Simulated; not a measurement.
How fast do states decay in the gap?

For a tunnel junction or a leaky gate film, the slowest evanescent state at the electrodes' Fermi level sets the resistance.

The yardstick is α-quartz SiO2. The Fermi level is put at mid-gap. Of the planes computed for each crystal, the one with the slowest decay is listed. Wanted: the thickness for 6 decades of attenuation, and how many decades a 1.0 nm film gains over the reference.

**Data**

Levels of theory: plane, in the cell as filed, gap, decay constant k, slowest state: r²SCAN, complex band structure, on cells taken as filed or relaxed beforehand.

Definitions used: decades per nm = 2k × 10 Å/ln 10 = 8.686 k; thickness = 6/(decades per nm); extra decades of a 1.0 nm film = 1.0 × (row − reference).

```csv
crystal,"plane, in the cell as filed",gap on the mesh (eV),k at mid-gap (1/Å),planes computed,slowest state,decades per nm,thickness (nm),decades beyond the reference
AgBr (rock salt),(111),1.29,0.170,3,at Γ,1.477,4.06,−2.9
LaAlO3 (R-3c),(001),4.44,0.383,3,at Γ,3.327,1.80,−1.0
BeO (wurtzite),(001),8.51,0.488,4,at Γ,4.239,1.42,−0.1
"α-quartz SiO2, reference",(110),6.60,0.503,3,at Γ,4.369,1.37,0.0
```

Spin–orbit coupling is left out unless named; in separate runs it moves the gap by AgBr −0.08 eV (r²SCAN); it moves the gap of LaAlO3 by under 0.05 eV.

**Worked example**

For LaAlO3, step by step:

1. decades per nm: 8.686 × 0.383 = 3.327
2. thickness: 6/3.327 = 1.80 nm
3. decades beyond the reference: 1.0 × (3.327 − 4.369) = −1.0

Arithmetic for α-quartz SiO2:

decades per nm: 8.686 × 0.503 = 4.369; thickness: 6/4.369 = 1.37 nm.

**Result**

By decades per nm (highest first): α-quartz SiO2 (4.369 ± 0.26) ≈ BeO (4.239 ± 0.25), LaAlO3 (3.327 ± 0.20), AgBr (1.477 ± 0.089). The ± follows from allowances picked for this note (decay constant k 6 %), carried to first order and added in quadrature; ≈ joins neighbours closer than their two ± added in quadrature. 0 of the 3 others clearly beat the reference on this figure.

**Caveats**

The gaps are the functional's own, as a rule smaller than measured ones, and k shrinks with them; planes not computed could decay more slowly; interface matching and symmetry filtering by the electrodes are not included. Where several phases of a formula are at hand, those over 0.1 eV/atom above the lowest were not drawn (by r²SCAN where it compared them, else by the largest value; a layered or molecular lowest phase counts only with a dispersion term); other phases could lie lower still. Crystals of Pb, Bi, Tl or Hg, those whose gap spin–orbit coupling moves by over 0.3 eV, and those of Te, I or Sb with no such test at hand were not drawn. Rows were sampled with a lean to familiar crystals, related or not, whatever their agreement with measurement; tables with many equal figures were not kept. Limits of the draw: gap over 1 eV, no layered crystals, primitive or conventional cells alone; no unfamiliar magnets, and cubic perovskites only if shown or known to be stable. As a rule kept out of such tables: 4f compounds, open-shell compounds run without a Hubbard term, cells found unstable in the tests at hand, cells close to a higher symmetry, and runs set to a pressure or over 12 % in volume from the crystal's fullest run.
